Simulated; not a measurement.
Input:

SnO:
```
SnO
1.0
    0.00000     2.73966     2.73966
    2.73966     0.00000     2.73966
    2.73966     2.73966     0.00000
O Sn
1 1
Direct
  0.75000   0.75000   0.75000
  0.00000   0.00000   0.00000
```

This is the PBE-relaxed structure.

Problem. All from PBE (plane waves, PAW), unless another level is named. Predict the electronic character.

Solution. metallic (no gap).

Problem. And the formation energy from the elements (no fitted shifts)?

Solution. -789 meV/atom.

Problem. Predict the density of states at the Fermi level.

Solution. 0.20 states/eV per atom (mean over ±0.08 eV).

Space group F-43m (zinc blende). A made-up cell: these elements were put on the sites of a structure type; neither database checked (COD, Materials Project) lists it. It is not the phase usual at ambient conditions (space group No. 129). Symmetry was held in the PBE relaxation; its stability against distortions is not shown here. The references are the lowest solids computed at this level, not always the standard phases (solids in place of the gases). Scalar-relativistic: spin–orbit coupling is off unless named, which matters more the heavier the elements.

Potentials: the later of the program's two PAW sets.
